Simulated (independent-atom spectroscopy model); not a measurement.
X-ray fluorescence of CsLiSO₄

Material: CsLiSO₄, density 3.278 g/cm³ (from a DFT-relaxed cell). Simulated primary fluorescence of a thick homogeneous sample (Sherman equation, xraylib cascade cross sections); no secondary enhancement or detector response. Only a fixed set of main lines is modelled (Kα, Kβ; from Sc Lℓ, Lη, Lα, Lβ1-4,6,15, Lγ1-3; from Gd Mα and Mβ, which are rough), and Siegbahn partners within 80 eV are merged at their weighted mean. Lines under 1 keV or 0.3 % are left out.

Input settings:

```yaml
task: "xrf"
elements: ["Cs", "Li", "S", "O"]
counts: [1, 1, 1, 4]
density: 3.278   # g/cm^3
photon_energy: 22.163   # keV
incidence_angle: 30   # deg
take_off_angle: 60   # deg
```

Conditions: 22.163 keV photons, incidence 30°, take-off 60° from the surface.

```tsv
energy (keV)	assignment	relative intensity	depth (μm)
2.307	S Kα1,2	3.5	2.5
3.795	Cs Lℓ	2.9	6.4
4.142	Cs Lη	1.5	7.9
4.285	Cs Lα1,2	100.0	8.6
4.620	Cs Lβ1	71.3	10
4.690	Cs Lβ3,4	52.4	11
4.781	Cs Lβ6	1.1	11
4.935	Cs Lβ2,15	21.3	12
5.281	Cs Lγ1	7.0	6.5
5.549	Cs Lγ2,3	6.2	5.7
```

The depth is the 1/e sampling depth of each line in this geometry.

Question: How do the shares of the listed intensity compare with the atomic fractions?

Answer: Cs: 98.7 % of the intensity, 14.3 % of the atoms; S: 1.3 % of the intensity, 14.3 % of the atoms. Excitation, fluorescence yield and absorption in the matrix differ from line to line. No peak is listed for Li, O (not excited, outside the range or under the cut).
